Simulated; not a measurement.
An input:

Input:
```yaml
crystal:
  lattice:
    - [3.0656705658, 0.0, 0.0]
    - [-1.5328352829, 2.6549485896, 0.0]
    - [0.0, 0.0, 7.0311331407]
  atoms:
    - { symbol: Si, position: [0.0, 0.5, 0.3333333333] }
    - { symbol: Si, position: [0.5, 0.5, 0.6666666667] }
    - { symbol: Si, position: [0.5, 0.0, 0.0] }
    - { symbol: C, position: [0.0, 0.5, 0.8333333333] }
    - { symbol: C, position: [0.5, 0.5, 0.1666666667] }
    - { symbol: C, position: [0.5, 0.0, 0.5] }
kpoints:
  mp_grid: { grid: [10, 10, 4] }
  band_path:
    path:
      - [[0.0, 0.0, 0.0], [0.5, 0.0, 0.0], [0.3333333333, 0.3333333333, 0.0], [0.0, 0.0, 0.0], [0.0, 0.0, 0.5], [0.5, 0.0, 0.5], [0.3333333333, 0.3333333333, 0.5], [0.0, 0.0, 0.5]]  # Γ-M-K-Γ-A-L-H-A
      - [[0.5, 0.0, 0.5], [0.5, 0.0, 0.0]]  # L-M
      - [[0.3333333333, 0.3333333333, 0.5], [0.3333333333, 0.3333333333, 0.0]]  # H-K
      - [VBM, CBM]
    npoints: 12
basis: { xc_grid: 2 }
hamiltonian:
  xc: pbesol
  pseudopotentials: { kind: paw }
scf:
  n_extra_bands: 12
  convergence: { dr2_threshold: 0.0000000001 }
  occupations: { method: fixed }
checkpoint: { write: static.run }
output:
  forces: true
  stress: true
  eigenvalues: true
  cutoff_correction: 700 eV
  dos:
    e_range: [-15.0, 12.0]
    de: 0.05
    nscf_kmesh: { grid: [16, 16, 6] }
    projected: { site_lists: { cell: [C, Si] } }
```

Task: How many symmetry operations and irreducible k-points will the run report?

Result: 12 operations, 42 of 400 k-points.

Task: With a cutoff of 420 eV, how many plane waves at Γ?

Result: 1115.

It took roughly 18 core-seconds on shared server cores.

Space group P6_422. The start of the workflow was typed in or built on a structure type; neither database checked (COD, Materials Project) lists it. It is not the phase usual at ambient conditions (space group No. 186, 216). Symmetry was held in the PBEsol relaxation; phonons on a q-mesh show no instability. Its formation energy is positive at this level, so the cell may be metastable or incomplete.

Potentials: the later of the program's two PAW sets.

The program is a plane-wave DFT code.
